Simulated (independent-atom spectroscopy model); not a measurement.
# X-ray reflectivity of Si₃N₄ / GaAs / MgO

Model calculation of the specular X-ray reflectivity by Parratt recursion with Névot-Croce roughness and Henke factors; no beam divergence or background; θ is the grazing angle of incidence, not 2θ. Photon energy 8047.8 eV; layers from the top.

| layer | density (g/cm³) | thickness (nm) | roughness of its top (nm) |
| --- | --- | --- | --- |
| Si₃N₄ | 3.08 | 7.58 | 0.25 |
| GaAs | 4.89 | 18.3 | 0.57 |
| MgO | 3.58 | substrate | 0.96 |

| θ (°) | log₁₀ R |
| --- | --- |
| 0.09 | 0.00 |
| 0.13 | -0.01 |
| 0.17 | -0.01 |
| 0.21 | -0.02 |
| 0.25 | -0.03 |
| 0.29 | -0.21 |
| 0.33 | -1.41 |
| 0.37 | -1.97 |
| 0.41 | -2.25 |
| 0.45 | -2.50 |
| 0.49 | -2.11 |
| 0.53 | -2.17 |
| 0.57 | -2.40 |
| 0.61 | -2.45 |
| 0.65 | -2.44 |
| 0.69 | -2.60 |
| 0.73 | -2.91 |
| 0.77 | -3.11 |
| 0.81 | -3.18 |
| 0.85 | -3.40 |
| 0.89 | -3.77 |
| 0.93 | -3.80 |
| 0.97 | -3.66 |
| 1.01 | -3.68 |
| 1.05 | -3.74 |
| 1.09 | -3.68 |
| 1.13 | -3.63 |
| 1.17 | -3.68 |
| 1.21 | -3.80 |
| 1.25 | -3.89 |
| 1.29 | -3.96 |
| 1.33 | -4.07 |
| 1.37 | -4.26 |
| 1.41 | -4.42 |
| 1.45 | -4.49 |
| 1.49 | -4.53 |
| 1.53 | -4.59 |
| 1.57 | -4.59 |
| 1.61 | -4.54 |
| 1.65 | -4.52 |
| 1.69 | -4.54 |
| 1.73 | -4.57 |
| 1.77 | -4.60 |
| 1.81 | -4.65 |
| 1.85 | -4.73 |
| 1.89 | -4.83 |
| 1.93 | -4.92 |
| 1.97 | -5.01 |
| 2.01 | -5.09 |
| 2.05 | -5.15 |

The reflectivity stays below one half from 0.33° on. Away from its ends the grid shows 4 minima deeper than 0.02 in log₁₀ R, and log₁₀ R is -5.2 at 2.05°.
